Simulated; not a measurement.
BP:
```yaml
crystal:
  lattice:
    - [0.00000, 2.24536, 2.24536]
    - [2.24536, 0.00000, 2.24536]
    - [2.24536, 2.24536, 0.00000]
  atoms:
    - { symbol: B, position: [0.00000, 0.00000, 0.00000] }
    - { symbol: P, position: [0.75000, 0.75000, 0.75000] }
```

Cartesian axes are those of the cell as given.

**Question.** Give the high-frequency dielectric tensor and the Born effective charge tensors of the independent atoms from DFPT, LDA (plane waves, PAW).

**Answer.** 
ε∞:
```
9.18  0.00  0.00
0.00  9.18  0.00
0.00  0.00  9.18
```
Z* of atom 1 (B), rows: field, columns: displacement, in e:
```
-0.64   0.00   0.00
 0.00  -0.64   0.00
 0.00   0.00  -0.64
```
Z* of atom 2 (P), rows: field, columns: displacement, in e:
```
0.64  0.00  0.00
0.00  0.64  0.00
0.00  0.00  0.64
```

Space group F-43m (zinc blende). The cell was relaxed with LDA under the symmetry of its start; phonons on a q-mesh show no instability.

Potentials: the earlier of the program's two PAW sets. The files were generated under PBE; for other functionals the program regenerates the frozen cores, and for LDA and PBEsol the local potential too.
